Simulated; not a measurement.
A run. Input:

Input:
```yaml
crystal:
  lattice:
    - [-3.3511362293, 3.3511362293, 2.7987136932]
    - [3.3511362293, -3.3511362293, 2.7987136932]
    - [3.3511362293, 3.3511362293, -2.7987136932]
  atoms:
    - { symbol: In, position: [0.8449401671, 0.6550598329, 0.5] }
    - { symbol: In, position: [0.1550598329, 0.3449401671, 0.5] }
    - { symbol: In, position: [0.6550598329, 0.1550598329, 0.8101196657] }
    - { symbol: In, position: [0.3449401671, 0.8449401671, 0.1898803343] }
    - { symbol: Ag, position: [0.25, 0.25, 0.0] }
    - { symbol: Ag, position: [0.75, 0.75, 0.0] }
kpoints:
  mp_grid: { grid: [10, 10, 10] }
basis: { xc_grid: 2 }
hamiltonian:
  xc: lda
  pseudopotentials: { kind: paw }
scf:
  occupations: { method: gaussian, width: 0.1 }
relax:
  f_tol: 0.002
  max_steps: 60
  cell: { stress_tol: 0.008 }
output: { eigenvalues: true }
```

Output (shortened):

```
Pseudopotential: In, paw, valence charge 13
Pseudopotential: Ag, paw, valence charge 19
Functional definition: SPW92
Crystal: 6 atoms, lattice volume = 125.719 Å³
Basis set: ecut = 420 eV, 2441 PW (Γ), exchange–correlation on 80×80×80 points (8 copies of the dense FFT grid, shifted against one another)
Bands: 54, of which v1, the nominal top of the filled ones, is band 45 counted from 1 (44 counted from 0)
Symmetry: 16 space group operations
Space group: I4/mcm (ITA 140), of the structure as read, at distance tolerance 5.0e-5 Å
k-points: 102 of 1000
SCF 1 converged in 7 iterations: F = -36745.357500 eV  dr2 = 2.05e-8
relax step   1: F+E_penalty+E_count = -36745.35750000 eV  Δ(F+E_penalty+E_count) = +0.000e0 eV  max|allowed force component| = 3.614e-2 eV/Å  Δτ_max = 0.0000 Å  P = -0.160 GPa  Ω = 125.719 Å³  (7 SCF iters, dr2 threshold 1.00e-7 eV, accepted)
Crystal: 6 atoms, lattice volume = 125.265 Å³
Basis set: ecut = 420 eV, 2473 PW (Γ), exchange–correlation on 80×80×80 points (8 copies of the dense FFT grid, shifted against one another)
SCF 2 converged in 5 iterations: F = -36745.369400 eV  dr2 = 1.35e-7
relax step   2: F+E_penalty+E_count = -36745.36939972 eV  Δ(F+E_penalty+E_count) = -1.190e-2 eV  max|allowed force component| = 3.797e-2 eV/Å  Δτ_max = 0.0107 Å  P = +0.130 GPa  Ω = 125.265 Å³  energy of the carried Pulay correction = +7.425e-5 eV  (5 SCF …
Crystal: 6 atoms, lattice volume = 125.334 Å³
Basis set: ecut = 420 eV, 2461 PW (Γ), exchange–correlation on 80×80×80 points (8 copies of the dense FFT grid, shifted against one another)
SCF 3 converged in 5 iterations: F = -36745.370415 eV  dr2 = 8.30e-8
relax step   3: F+E_penalty+E_count = -36745.37041519 eV  Δ(F+E_penalty+E_count) = -1.015e-3 eV  max|allowed force component| = 1.142e-2 eV/Å  Δτ_max = 0.0107 Å  P = +0.086 GPa  Ω = 125.334 Å³  energy of the carried Pulay correction = +6.294e-5 eV  (5 SCF …
Crystal: 6 atoms, lattice volume = 125.503 Å³
Basis set: ecut = 420 eV, 2457 PW (Γ), exchange–correlation on 80×80×80 points (8 copies of the dense FFT grid, shifted against one another)
SCF 4 converged in 4 iterations: F = -36745.371760 eV  dr2 = 1.84e-7
relax step   4: F+E_penalty+E_count = -36745.37176023 eV  Δ(F+E_penalty+E_count) = -1.345e-3 eV  max|allowed force component| = 3.076e-3 eV/Å  Δτ_max = 0.0007 Å  P = -0.054 GPa  Ω = 125.503 Å³  energy of the carried Pulay correction = +3.537e-5 eV  (4 SCF …
Crystal: 6 atoms, lattice volume = 125.408 Å³
SCF 5 converged in 4 iterations: F = -36745.371817 eV  dr2 = 1.20e-8
relax step   5: F+E_penalty+E_count = -36745.37181672 eV  Δ(F+E_penalty+E_count) = -5.649e-5 eV  max|allowed force component| = 3.970e-4 eV/Å  Δτ_max = 0.0002 Å  P = +0.007 GPa  Ω = 125.408 Å³  energy of the carried Pulay correction = +5.081e-5 eV  (4 SCF …
Crystal: 6 atoms, lattice volume = 125.422 Å³
SCF 6 converged in 5 iterations: F = -36745.371815 eV  dr2 = 6.03e-11
relax step   6: F+E_penalty+E_count = -36745.37181488 eV  Δ(F+E_penalty+E_count) = +1.838e-6 eV  max|allowed force component| = 6.793e-5 eV/Å  Δτ_max = 0.0001 Å  P = -0.001 GPa  Ω = 125.422 Å³  energy of the carried Pulay correction = +4.854e-5 eV  (5 SCF …
Crystal: 6 atoms, lattice volume = 125.422 Å³
SCF 7 converged in 6 iterations: F = -36745.371765 eV  dr2 = 2.34e-13
relax step   7: F+E_penalty+E_count = -36745.37176509 eV  Δ(F+E_penalty+E_count) = +4.980e-5 eV  max|allowed force component| = 7.139e-5 eV/Å  Δτ_max = 0.0000 Å  P = -0.001 GPa  Ω = 125.422 Å³  stress off target by 1.55e-3 GPa  SCF on the basis re-selected at …
SCF converged after 6 iterations
Stability not checked: this state was not tested for a lower state beside it, because too few of the mixer's solves of this state at the end of the SCF gave a …
Free energy (F): -36745.371765 eV
Harris-Foulkes:  -36745.371765 eV  (|F-HF|=0.00e0)
Internal energy: -36745.363498 eV  (E = F + TS)
E sigma→0 (E₀):  -36745.367631 eV
Entropy (-TS):   -0.008268 eV (-1.378 meV/atom)
Fermi energy:    13.420589 eV
--- Per-component energies (eV) ---
  E_band       = -585.371381
  E_kinetic    = 2031.013174
  E_local      = -9672.915564  (includes V_loc(G=0)·N_el)
  E_nonlocal   = 1648.616790
  E_hartree    = 4157.687166
  E_xc         = -1226.765964
  E_vxc        = -880.070893  (∫ρ·V_xc dr)
  E_paw        = -23594.525164  (= ΣΔE_a)
  E_vpaw       = -2027.389836  (= ΣTr[D̂ρ^β])
  E_aug_tail   = 0.000621  (compensation charges beyond the density's cutoff)
  E_ewald      = -10091.062318
  E_core_change = 2.587761  (= ΣΔE_core)
  E_smearing   = -0.008268  (= −TS)
  E_closure    = 0.000000  (closes the sum)
  Σ components = -36745.371765   (vs F -36745.371765, Δ=0.00e0)
--- Forces (eV/Å), atoms counted from 1 ---
  atom   1  In    -0.00007139     0.00007139     0.00000000
  atom   2  In     0.00007139    -0.00007139     0.00000000
  atom   3  In    -0.00007139    -0.00007139     0.00000000
  atom   4  In     0.00007139     0.00007139     0.00000000
  atom   5  Ag     0.00000000     0.00000000     0.00000000
  atom   6  Ag     0.00000000     0.00000000     0.00000000
  max |Σ_I F_I| component: 1.39e-17 eV/Å
--- Stress (GPa, compression-positive) ---
       -0.001550       0.000000       0.000000
        0.000000      -0.001550       0.000000
        0.000000       0.000000      -0.000995
  P = ⅓ Tr σ = -0.0014 GPa (-0.014 kbar)
--- Band table (eV; the first three rows and the last of 102) ---
  k-point 0: bands = ["-79.3239", "-79.3118", "-42.9310", "-42.8676", "-42.8676", "-42.8532", "-42.8532", "-42.7742", "-1.3330", "-1.2948", "-1.2617", "-1.2617", "-1.2508", "-1.2203", "-1.1887", "-1.1320", "-1.1320", "-1.1271", "-1.0732", "-1.0732", …
  k-point 1: bands = ["-79.3239", "-79.3118", "-42.9310", "-42.8676", "-42.8676", "-42.8532", "-42.8532", "-42.7742", "-1.3269", "-1.3217", "-1.2628", "-1.2553", "-1.2381", "-1.2277", "-1.1826", "-1.1350", "-1.1343", "-1.1216", "-1.0822", "-1.0685", …
  k-point 2: bands = ["-79.3239", "-79.3118", "-42.9310", "-42.8676", "-42.8676", "-42.8532", "-42.8532", "-42.7742", "-1.3541", "-1.3095", "-1.2705", "-1.2632", "-1.2398", "-1.2228", "-1.1646", "-1.1444", "-1.1371", "-1.1117", "-1.0996", "-1.0760", …
  k-point 101: bands = ["-79.3239", "-79.3118", "-42.9311", "-42.8677", "-42.8677", "-42.8532", "-42.8532", "-42.7742", "-1.3689", "-1.3621", "-1.3486", "-1.2125", "-1.1987", "-1.1987", "-1.1795", "-1.1795", "-1.1591", "-1.1385", "-1.1385", "-1.0893", …
--- Relaxed structure (6 steps of the walk, 6 accepted, 1 SCFs on fresh bases) ---
  F+E_penalty+E_count = -36745.37176509 eV   max|allowed force component| = 7.139e-5 eV/Å   (the final SCF, on the basis selected at the relaxed cell)
  cell:  # Å, volume = 125.4223 Å³
    - [-3.381186021060871, 3.381186021060871, 2.7426887242014244]
    - [3.381186021060871, -3.381186021060871, 2.7426887242014244]
    - [3.381186021060871, 3.381186021060871, -2.7426887242014244]
  atoms:
    - { symbol: In, position: [0.8449735403092398, 0.6550264596907603, 0.5] }
    - { symbol: In, position: [0.15502645969076034, 0.34497354030923966, 0.5] }
    - { symbol: In, position: [0.6550264596907603, 0.15502645969076034, 0.8100529193815207] }
    - { symbol: In, position: [0.34497354030923966, 0.8449735403092397, 0.1899470806184793] }
    - { symbol: Ag, position: [0.25, 0.25, 0.0] }
    - { symbol: Ag, position: [0.7500000000000001, 0.7500000000000001, 0.0] }
```

Cost: very roughly 5 core-minutes on shared cores.

The workflow started from a Materials Project entry (that database holds measured and hypothetical structures alike); the Crystallography Open Database files this formula in space group No. 140, but the cells were not matched. Its standing as an ambient phase is unchecked. The LDA relaxation kept the symmetry of its start; whether a distortion lowers the energy is not shown. No spin polarisation was allowed. Spin–orbit coupling is left out wherever it is not named.

Potentials: the later of the program's two PAW sets.

The program is a plane-wave DFT code.
